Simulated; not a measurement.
Se (diamond, space group No. 227) at seven volumes, PBEsol in a plane-wave PAW code, scaled uniformly. One row is withheld.

| V (Å³/atom) | P (GPa) |
|---|---|
| 27.389 | 5.00 |
| 28.292 | 3.04 |
| 29.195 | 1.40 |
| 30.098 | 0.00 |
| 31.001 | -1.22 |
| 31.904 | ? |
| 32.807 | -3.17 |

Task: Fit the shown pressures and predict the withheld one.

Result: P = (3/2)B₀(x^(7/2) − x^(5/2))[1 + (3/4)(B′ − 4)(x − 1)] with x = (V₀/V)^(2/3). Least squares on the six rows gives V₀ = 30.090 Å³/atom, B₀ = 43.7 GPa, B′ = 4.11. At V = 31.904, x = 0.9617 and P = -2.27 GPa. The run itself gave -2.27 GPa.

Space group Fd-3m (diamond). The start of the workflow was typed in or built on a structure type; neither database checked (COD, Materials Project) lists it. It is not the phase usual at ambient conditions (space group No. 152). Symmetry was held in the PBEsol relaxation. At this level the phase is dynamically unstable (imaginary phonons). The volume moved by 22 % from the start of the relaxation.

Potentials: the earlier of the program's two PAW sets. The files were generated under PBE; for other functionals the program regenerates the frozen cores, and for LDA and PBEsol the local potential too.
